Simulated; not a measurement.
This cell of PbS (rock salt) is off equilibrium:

```
PbS
1.0
    0.00000     6.00918     6.00918
    3.00459     3.00459     6.00918
    3.00459     3.00459     0.00000
Pb S
2 2
Direct
  0.00832   0.99168   0.00832
  0.49168   0.00832   0.99168
  0.00073   0.49927   0.50073
  0.49927   0.50073   0.49927
```

Level of theory: PBE (plane waves to 420 eV, PAW, scalar-relativistic). k mesh 10×10×10 (Γ-centred), Fermi-Dirac smearing 0.05 eV. Stress and pressure are positive under compression. PbS was relaxed with its symmetry unable to fall. Spin-orbit coupling is left out, though Pb is heavy. The relaxation of PbS began in P3_121 and ended in Fm-3m (rock salt), from which the atoms are displaced here.

### Question
What forces act on the atoms (eV/Å, Cartesian)?

### Answer
```
atom     Fx      Fy     Fz
----  -----  ------  -----
Pb1   0.000  -0.052  0.000
Pb2   0.000   0.052  0.000
S3    0.000  -0.002  0.000
S4    0.000   0.002  0.000
```

(A displaced cell: forces are minus the slopes of the energy, force constants its curvatures, and phonons follow from these.)
